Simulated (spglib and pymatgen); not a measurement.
```cif
data_Mo4S4Se4
_chemical_formula_sum 'Mo4 Se4 S4'
_space_group_name_H-M_alt 'P3m1'
_space_group_IT_number 156
_space_group_name_Hall 'P 3 -2"'
_cell_length_a 3.24990
_cell_length_b 3.24990
_cell_length_c 35.60740
_cell_angle_alpha 90.000
_cell_angle_beta 90.000
_cell_angle_gamma 120.000
loop_
_atom_site_label
_atom_site_type_symbol
_atom_site_symmetry_multiplicity
_atom_site_Wyckoff_symbol
_atom_site_fract_x
_atom_site_fract_y
_atom_site_fract_z
_atom_site_occupancy
Mo1 Mo 1 a 0.00000 0.00000 0.09590 1
Mo2 Mo 1 a 0.00000 0.00000 0.46830 1
Mo3 Mo 1 b 0.33333 0.66667 0.28160 1
Mo4 Mo 1 b 0.33333 0.66667 0.65710 1
Se1 Se 1 a 0.00000 0.00000 0.70420 1
Se2 Se 1 b 0.33333 0.66667 0.42120 1
Se3 Se 1 b 0.33333 0.66667 0.51540 1
Se4 Se 1 a 0.00000 0.00000 0.61000 1
S1 S 1 a 0.00000 0.00000 0.32470 1
S2 S 1 b 0.33333 0.66667 0.05280 1
S3 S 1 b 0.33333 0.66667 0.13890 1
S4 S 1 a 0.00000 0.00000 0.23860 1
```

**Question.** Compute the powder pattern for Ag Kα radiation (λ = 0.560885 Å).

**Answer.** Simulated powder pattern, Ag Kα, λ = 0.560885 Å (kinematic, ideal powder, no thermal factors, no anomalous dispersion; the 30 strongest lines at most, above 1 %, up to 2θ = 30°):

| 2θ (°) | d (Å) | I/Imax (%) | hkl |
|---|---|---|---|
| 2.71 | 11.869 | 28 | (0003) |
| 4.51 | 7.121 | 100 | (0005) |
| 5.42 | 5.935 | 19 | (0006) |
| 11.44 | 2.814 | 36 | (1 0 -1 0) |
| 11.47 | 2.806 | 11 | (1 0 -1 1)+(0 1 -1 1) |
| 11.58 | 2.780 | 7.3 | (1 0 -1 2)+(0 1 -1 2) |
| 12.30 | 2.617 | 15 | (1 0 -1 5)+(0 1 -1 5) |
| 12.66 | 2.543 | 7.7 | (0 1 -1 6)+(1 0 -1 6) |
| 13.08 | 2.463 | 9.1 | (0 1 -1 7)+(1 0 -1 7) |
| 13.54 | 2.379 | 94 | (0 1 -1 8)+(1 0 -1 8) |
| 14.05 | 2.293 | 15 | (0 1 -1 9)+(1 0 -1 9) |
| 14.59 | 2.208 | 8.4 | (0 1 -1 10)+(1 0 -1 10) |
| 16.43 | 1.963 | 52 | (0 1 -1 13)+(1 0 -1 13) |
| 17.09 | 1.887 | 21 | (1 0 -1 14)+(0 1 -1 14) |
| 19.04 | 1.696 | 8.7 | (0 0 0 21) |
| 19.88 | 1.625 | 31 | (1 1 -2 0) |
| 19.90 | 1.623 | 7.9 | (1 1 -2 1) |
| 19.96 | 1.618 | 11 | (0 0 0 22)+(1 1 -2 2) |
| 20.39 | 1.584 | 13 | (1 1 -2 5) |
| 22.27 | 1.452 | 8.6 | (1 0 -1 21)+(0 1 -1 21) |
| 22.99 | 1.407 | 5.0 | (2 0 -2 0) |
| 23.06 | 1.403 | 5.9 | (1 0 -1 22)+(0 1 -1 22) |
| 24.13 | 1.342 | 18 | (2 0 -2 8)+(0 2 -2 8) |
| 24.68 | 1.312 | 5.7 | (1 1 -2 16)+(0 1 -1 24) |
| 25.89 | 1.252 | 13 | (2 0 -2 13)+(0 2 -2 13) |
| 26.33 | 1.231 | 6.8 | (0 2 -2 14)+(2 0 -2 14) |
| 27.66 | 1.173 | 17 | (1 1 -2 21) |
| 28.31 | 1.147 | 11 | (1 1 -2 22)+(2 0 -2 18) |
| 28.86 | 1.125 | 6.3 | (0 1 -1 29)+(1 0 -1 29) |
| 29.72 | 1.094 | 4.8 | (0 1 -1 30)+(1 0 -1 30) |

Coordinates from mp-1027687 of the Materials Project (computed, not measured). Analysis: spglib and pymatgen, 0.01 Å.
